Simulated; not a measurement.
Input file for the program:

Input:
```yaml
crystal:
  lattice:
    - [0.0, 2.7630807719, 2.7630807719]
    - [2.7630807719, 0.0, 2.7630807719]
    - [2.7630807719, 2.7630807719, 0.0]
  atoms:
    - { symbol: Y, position: [0.5, 0.5, 0.5] }
    - { symbol: S, position: [0.0, 0.0, 0.0] }
kpoints:
  mp_grid: { grid: [13, 13, 13] }
hamiltonian:
  xc: r2scan
  pseudopotentials: { kind: paw }
scf:
  occupations: { method: gaussian, width: 0.05 }
relax:
  f_tol: 0.01
  max_steps: 60
  cell: { stress_tol: 0.008 }
output: { eigenvalues: true }
```

Output (shortened):

```
Pseudopotential: Y, paw, valence charge 11
Pseudopotential: S, paw, valence charge 6
Functional definition: r2SCAN
Crystal: 2 atoms, lattice volume = 42.190 Å³
Basis set: ecut = 500 eV, 1067 PW (Γ), exchange–correlation on 120×120×120 points (64 copies of the dense FFT grid, shifted against one another)
Bands: 13, of which v1, the nominal top of the filled ones, is band 9 counted from 1 (8 counted from 0)
Symmetry: 48 space group operations
Space group: Fm-3m (ITA 225), of the structure as read, at distance tolerance 3.5e-5 Å
k-points: 84 of 2197
SCF iter   1: F=—  HF=-4770.032222 eV  |F-HF|=—  |Δ(HF+E_count)|=         —  Δρ=5.36e-3  dr2=1.02e-2  dr2_τ=1.18e-2  ethr=1.77e-3  ⟨swp⟩=6.0  Hψ=6355  notcnv=0
preconditioner: auto → Kerker (q_TF=auto, 2.345 Å⁻¹)
SCF iter   2: F=—  HF=-4770.092047 eV  |F-HF|=—  |Δ(HF+E_count)|=   5.98e-2  Δρ=3.80e-3  dr2=6.18e-3  dr2_τ=6.95e-5  ethr=5.99e-5  ⟨swp⟩=2.2  Hψ=2712  notcnv=0  defer=31
SCF iter   3: F=—  HF=-4770.091550 eV  |F-HF|=—  |Δ(HF+E_count)|=   4.97e-4  Δρ=9.22e-4  dr2=3.79e-4  dr2_τ=9.23e-5  ethr=3.63e-5  ⟨swp⟩=2.6  Hψ=1939  notcnv=0  defer=31
SCF iter   4: F=—  HF=-4770.091629 eV  |F-HF|=—  |Δ(HF+E_count)|=   7.92e-5  Δρ=3.30e-4  dr2=3.52e-5  dr2_τ=9.36e-7  ethr=2.23e-6  ⟨swp⟩=2.0  Hψ=1401  notcnv=0  defer=31
SCF iter   5: F=—  HF=-4770.091649 eV  |F-HF|=—  |Δ(HF+E_count)|=   1.99e-5  Δρ=5.61e-5  dr2=1.77e-6  dr2_τ=8.40e-8  ethr=2.07e-7  ⟨swp⟩=2.0  Hψ=1450  notcnv=0  defer=31
SCF iter   6: F=-4770.091651 eV  HF=-4770.091651 eV  |F-HF|=1.37e-7  |Δ(HF+E_count)|=   1.60e-6  Δρ=1.24e-5  dr2=7.71e-8  dr2_τ=1.65e-9  ethr=5.88e-10  ⟨swp⟩=4.5  Hψ=4890  notcnv=0
SCF 1 converged in 6 iterations: F = -4770.091651 eV  dr2 = 7.71e-8
relax step   1: F+E_penalty+E_count = -4770.09165095 eV  Δ(F+E_penalty+E_count) = +0.000e0 eV  max|allowed force component| = 0.0 eV/Å  Δτ_max = 0.0000 Å  P = -0.031 GPa  Ω = 42.190 Å³  (6 SCF iters, dr2 threshold 1.00e-7 eV, accepted)
Crystal: 2 atoms, lattice volume = 42.162 Å³
iter 1 solved again at ethr=1.92e-9 eV; its pass at ethr=3.10e-3 eV (dr2=3.26e-7 eV) is discarded
SCF iter   1: F=—  HF=-4770.091649 eV  |F-HF|=—  |Δ(HF+E_count)|=         —  Δρ=2.40e-5  dr2=3.36e-7  dr2_τ=3.81e-6  ethr=1.92e-9  ⟨swp⟩=2.0  Hψ=7278  notcnv=0
preconditioner: auto → Kerker (q_TF=auto, 2.345 Å⁻¹)
SCF iter   2: F=—  HF=-4770.091657 eV  |F-HF|=—  |Δ(HF+E_count)|=   7.99e-6  Δρ=1.77e-5  dr2=2.05e-7  dr2_τ=4.28e-9  ethr=1.92e-9  ⟨swp⟩=2.0  Hψ=1819  notcnv=0
SCF iter   3: F=—  HF=-4770.091657 eV  |F-HF|=—  |Δ(HF+E_count)|=   6.82e-8  Δρ=9.52e-6  dr2=5.65e-8  dr2_τ=1.39e-9  ethr=1.20e-9  ⟨swp⟩=2.5  Hψ=1683  notcnv=0
SCF iter   4: F=-4770.091657 eV  HF=-4770.091657 eV  |F-HF|=1.84e-9  |Δ(HF+E_count)|=   5.51e-8  Δρ=2.25e-6  dr2=1.56e-9  dr2_τ=1.12e-10  ethr=1.38e-11  ⟨swp⟩=3.0  Hψ=4590  notcnv=0
SCF 2 converged in 4 iterations: F = -4770.091657 eV  dr2 = 1.56e-9
relax step   2: F+E_penalty+E_count = -4770.09165694 eV  Δ(F+E_penalty+E_count) = -5.993e-6 eV  max|allowed force component| = 0.0 eV/Å  Δτ_max = 0.0000 Å  P = +0.036 GPa  Ω = 42.162 Å³  energy of the carried Pulay correction = +6.423e-6 eV  (4 SCF iters, dr2 …
Crystal: 2 atoms, lattice volume = 42.177 Å³
iter 1 solved again at ethr=2.03e-10 eV; its pass at ethr=3.10e-3 eV (dr2=3.45e-8 eV) is discarded
SCF iter   1: F=—  HF=-4770.091653 eV  |F-HF|=—  |Δ(HF+E_count)|=         —  Δρ=7.99e-6  dr2=3.67e-8  dr2_τ=1.11e-6  ethr=2.03e-10  ⟨swp⟩=2.0  Hψ=7280  notcnv=0
preconditioner: auto → Kerker (q_TF=auto, 2.345 Å⁻¹)
SCF iter   2: F=—  HF=-4770.091655 eV  |F-HF|=—  |Δ(HF+E_count)|=   2.30e-6  Δρ=6.23e-6  dr2=2.11e-8  dr2_τ=1.23e-9  ethr=2.03e-10  ⟨swp⟩=2.3  Hψ=1843  notcnv=0
SCF iter   3: F=—  HF=-4770.091655 eV  |F-HF|=—  |Δ(HF+E_count)|=   2.98e-9  Δρ=3.23e-6  dr2=5.98e-9  dr2_τ=2.00e-10  ethr=1.24e-10  ⟨swp⟩=1.7  Hψ=1265  notcnv=0
SCF iter   4: F=—  HF=-4770.091655 eV  |F-HF|=—  |Δ(HF+E_count)|=  3.88e-10  Δρ=6.76e-7  dr2=2.51e-10  dr2_τ=5.65e-12  ethr=3.52e-11  ⟨swp⟩=3.0  Hψ=1829  notcnv=0
SCF iter   5: F=—  HF=-4770.091655 eV  |F-HF|=—  |Δ(HF+E_count)|=  1.78e-10  Δρ=1.39e-7  dr2=7.75e-12  dr2_τ=6.02e-13  ethr=1.48e-12  ⟨swp⟩=3.0  Hψ=1728  notcnv=0
SCF iter   6: F=-4770.091655 eV  HF=-4770.091655 eV  |F-HF|=9.09e-13  |Δ(HF+E_count)|=  1.82e-11  Δρ=3.55e-8  dr2=4.36e-13  dr2_τ=1.37e-14  ethr=1.00e-12  ⟨swp⟩=3.2  Hψ=4376  notcnv=0
SCF 3 converged in 6 iterations: F = -4770.091655 eV  dr2 = 4.36e-13
relax step   3: F+E_penalty+E_count = -4770.09165520 eV  Δ(F+E_penalty+E_count) = -4.248e-6 eV  max|allowed force component| = 0.0 eV/Å  Δτ_max = 0.0000 Å  P =  0.000 GPa  Ω = 42.177 Å³  energy of the carried Pulay correction = +2.942e-6 eV  (6 SCF iters, accepted)
Crystal: 2 atoms, lattice volume = 42.177 Å³
iter 1 solved again at ethr=1.05e-6 eV; its pass at ethr=3.10e-3 eV (dr2=1.78e-4 eV) is discarded
SCF iter   1: F=—  HF=-4770.091647 eV  |F-HF|=—  |Δ(HF+E_count)|=         —  Δρ=1.55e-6  dr2=5.15e-10  dr2_τ=9.91e-10  ethr=1.05e-6  ⟨swp⟩=3.0  Hψ=9115  notcnv=0
preconditioner: auto → Kerker (q_TF=auto, 2.345 Å⁻¹)
SCF iter   2: F=—  HF=-4770.091647 eV  |F-HF|=—  |Δ(HF+E_count)|=   6.30e-8  Δρ=1.08e-6  dr2=1.47e-10  dr2_τ=1.83e-10  ethr=3.03e-12  ⟨swp⟩=3.5  Hψ=2496  notcnv=0
SCF iter   3: F=—  HF=-4770.091647 eV  |F-HF|=—  |Δ(HF+E_count)|=  1.91e-11  Δρ=7.54e-7  dr2=6.05e-11  dr2_τ=3.61e-11  ethr=8.62e-13 (applied; sched 1.00e-12)  ⟨swp⟩=1.0  Hψ=1092  notcnv=0
SCF iter   4: F=—  HF=-4770.091647 eV  |F-HF|=—  |Δ(HF+E_count)|=  2.09e-11  Δρ=5.32e-8  dr2=6.08e-13  dr2_τ=7.36e-13  ethr=3.56e-13 (applied; sched 1.00e-12)  ⟨swp⟩=2.0  Hψ=1811  notcnv=0
SCF iter   5: F=-4770.091647 eV  HF=-4770.091647 eV  |F-HF|=1.82e-12  |Δ(HF+E_count)|=  2.73e-12  Δρ=2.32e-8  dr2=1.40e-13  dr2_τ=3.88e-14  ethr=1.00e-12  ⟨swp⟩=4.0  Hψ=3490  notcnv=0
SCF 4 converged in 5 iterations: F = -4770.091647 eV  dr2 = 1.40e-13
relax step   4: F+E_penalty+E_count = -4770.09164700 eV  Δ(F+E_penalty+E_count) = +8.193e-6 eV  max|allowed force component| = 0.0 eV/Å  Δτ_max = 0.0000 Å  P =  0.000 GPa  Ω = 42.177 Å³  stress off target by 2.21e-4 GPa  SCF on the basis re-selected at this …
basis re-selected at this cell: Δ(F+E_penalty+E_count) = +8.193e-6 eV, ΔP =  0.000 GPa vs the last step
the relaxation is at rest under the 48 symmetry operations that the run kept from its start: a minimum is not shown …
SCF converged after 5 iterations
Stability not checked: this state was not tested for a lower state beside it, because too few of the mixer's solves of this state at the end of the SCF gave a …
Free energy (F): -4770.091647 eV
Harris-Foulkes:  -4770.091647 eV  (|F-HF|=1.82e-12)
Internal energy: -4770.090334 eV  (E = F + TS)
E sigma→0 (E₀):  -4770.090990 eV
Entropy (-TS):   -0.001313 eV (-0.657 meV/atom)
Fermi energy:    12.494438 eV
--- Per-component energies (eV) ---
  E_band       = -91.820851
  E_kinetic    = 416.045422
  E_local      = -621.442443  (includes V_loc(G=0)·N_el)
  E_nonlocal   = 77.458109
  E_hartree    = 197.265477
  E_xc         = -262.544418
  E_vxc        = -320.074210  (∫ρ·V_xc dr)
  E_paw        = -3451.252946  (= ΣΔE_a)
  E_vpaw       = -54.748928  (= ΣTr[D̂ρ^β])
  E_aug_tail   = 0.000004  (compensation charges beyond the density's cutoff)
  E_vtau       = 16.410246  (kinetic-family band-sum trace: ∫τ·v_τ [+ j·A + Jᵃ·Aᵃ] dr)
  E_ewald      = -1125.355818
  E_core_change = -0.263720  (= ΣΔE_core)
  E_smearing   = -0.001313  (= −TS)
  E_closure    = 0.000000  (closes the sum)
  Σ components = -4770.091647   (vs F -4770.091647, Δ=0.00e0)
  [band-id]    e_kinetic+e_local+e_nonlocal+2·e_hartree+e_vxc+e_vpaw+e_augmentation_tail+e_vtau = -91.820845   (vs E_band -91.820851, Δ=5.88e-6)
--- Forces (eV/Å), atoms counted from 1 ---
  atom   1  Y      0.00000000     0.00000000     0.00000000
  atom   2  S      0.00000000     0.00000000     0.00000000
  max |Σ_I F_I| component: 0.0 eV/Å
--- Stress (GPa, compression-positive) ---
       -0.000221       0.000000       0.000000
        0.000000      -0.000221       0.000000
        0.000000       0.000000      -0.000221
  P = ⅓ Tr σ = -0.0002 GPa (-0.002 kbar)
--- Band table (eV; the first three rows and the last of 84) ---
  k-point 0: bands = ["-32.7551", "-12.0325", "-12.0325", "-12.0325", "-3.5768", "8.5135", "8.5135", "8.5135", "12.2548", "12.2548", "12.2548", "13.1183", "13.1183"]
  k-point 1: bands = ["-32.7536", "-12.0581", "-12.0342", "-12.0342", "-3.5113", "8.1924", "8.3497", "8.3497", "12.3313", "12.3777", "12.3777", "13.3867", "13.3867"]
  k-point 2: bands = ["-32.7492", "-12.1275", "-12.0388", "-12.0388", "-3.3269", "7.4532", "7.9663", "7.9663", "12.4818", "12.7089", "12.7089", "14.1115", "14.1115"]
  k-point 83: bands = ["-32.7194", "-12.2595", "-12.2249", "-12.1669", "-2.6932", "6.3991", "6.7640", "6.8114", "12.9395", "13.6537", "15.3702", "15.9966", "16.2206"]
--- Relaxed structure (3 steps of the walk, 2 accepted, 1 SCFs on fresh bases) ---
  F+E_penalty+E_count = -4770.09164700 eV   max|allowed force component| = 0.0 eV/Å   (the final SCF, on the basis selected at the relaxed cell)
  cell:  # Å, volume = 42.1771 Å³
    - [0.0, 2.7627960093267627, 2.7627960093267627]
    - [2.7627960093267627, 0.0, 2.7627960093267627]
    - [2.7627960093267627, 2.7627960093267627, 0.0]
  atoms:
    - { symbol: Y, position: [0.5, 0.5, 0.5] }
    - { symbol: S, position: [3.2976354414542843e-47, -5.410763534100835e-47, -3.041748836485366e-47] }
```

Cost: about 12 core-seconds (a rough figure) on shared cores.

The first step of the workflow began from a Materials Project structure, measured or hypothetical; the Crystallography Open Database files this formula in space group No. 225, but the cells were not matched. Whether it is the stable phase at ambient conditions was not checked. Symmetry was held in the r²SCAN relaxation; whether a distortion lowers the energy is not shown. No spin polarisation was allowed. Spin–orbit coupling is left out wherever it is not named.

Potentials: the later of the program's two PAW sets.

The program is a plane-wave DFT code.
